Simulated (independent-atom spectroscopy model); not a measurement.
**X-ray reflectivity of IrO₂ / Al₂O₃**

Model calculation of the specular X-ray reflectivity by Parratt recursion with Névot-Croce roughness and Henke factors; no beam divergence or background; θ is the grazing angle of incidence, not 2θ. Photon energy 8047.8 eV; layers from the top.

```tsv
layer	density (g/cm³)	thickness (nm)	roughness of its top (nm)
IrO₂	9.93	22.9	0.41
Al₂O₃	3.95	substrate	0.89
```

(θ (°), log₁₀ R): (0.090, -0.02), (0.130, -0.02), (0.170, -0.03), (0.210, -0.04), (0.250, -0.05), (0.290, -0.07), (0.330, -0.09), (0.370, -0.15), (0.410, -0.33), (0.450, -1.02), (0.490, -0.93), (0.530, -1.32), (0.570, -1.82), (0.610, -1.55), (0.650, -1.67), (0.690, -2.19), (0.730, -2.29), (0.770, -2.07), (0.810, -2.19), (0.850, -2.61), (0.890, -2.77), (0.930, -2.55), (0.970, -2.57), (1.010, -2.87), (1.050, -3.16), (1.090, -3.01), (1.130, -2.93), (1.170, -3.09), (1.210, -3.38), (1.250, -3.43), (1.290, -3.31), (1.330, -3.35), (1.370, -3.55), (1.410, -3.73), (1.450, -3.69), (1.490, -3.65), (1.530, -3.74), (1.570, -3.92), (1.610, -4.01), (1.650, -3.98), (1.690, -3.99), (1.730, -4.11), (1.770, -4.24), (1.810, -4.28), (1.850, -4.28), (1.890, -4.33), (1.930, -4.43), (1.970, -4.52), (2.010, -4.55), (2.050, -4.58)

The reflectivity stays below one half from 0.41° on. Away from its ends the grid shows 8 minima deeper than 0.02 in log₁₀ R, and log₁₀ R is -4.6 at 2.05°.
